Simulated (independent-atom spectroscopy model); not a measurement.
Simulated ion backscattering from a thin film (Rutherford cross sections with L'Ecuyer screening, mean atomic weights, no energy loss or resonances); ideal resolution, and atoms about as light as the ion give no peak. Conditions: 2.3 MeV ⁴He ions, scattering angle 165°.

**Question.** Which composition gives this spectrum?

```csv
energy (keV),relative intensity
351,0.85
2123,100.0
```

In this model the signal per atom, relative to the largest, is 0.00170 for the peak at 351, 1.00 for the peak at 2123.

A. BeAu
B. Be₁₀Au
C. Be₅Au
D. BeAu₂

**Answer.** C. Assignments: 351 Be, 2123 Au. Intensity over signal per atom gives Be 0.85/0.00170 ≈ 500, Au 100.0/1.00 ≈ 100, in the ratio 5 : 1.
